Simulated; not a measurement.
BeTe (zinc blende, space group No. 216), a = 5.6571 Å, b = 5.6571 Å, c = 5.6571 Å, α = 90.00°, β = 90.00°, γ = 90.00°; the cell used has 2 atoms.

Relaxed with r²SCAN in a plane-wave PAW code. Indices refer to the conventional cell of F-43m, a = b = c = 5.6571 Å, α = β = γ = 90.00°.

Q: Simulate the powder diffraction pattern (Fe Kα, λ = 1.93735 Å; lines above 1 %) up to 2θ = 90°.

A: Simulated powder pattern, Fe Kα, λ = 1.93735 Å (kinematic, ideal powder, no thermal factors, no anomalous dispersion; the 30 strongest lines at most, above 1 %, up to 2θ = 90°):

```
2θ (°)  d (Å)  I/Imax (%)    hkl
------  -----  ----------  -----
34.50   3.266         100  (111)
40.05   2.829          45  (200)
57.94   2.000          39  (220)
69.21   1.706          42  (311)
72.76   1.633          11  (222)
86.46   1.414         6.8  (400)
```

The r²SCAN relaxation kept the symmetry of its start; of distortions, only those at the zone centre were tested. Scalar-relativistic: spin–orbit coupling is off unless named, which matters more the heavier the elements.

Potentials: the later of the program's two PAW sets.
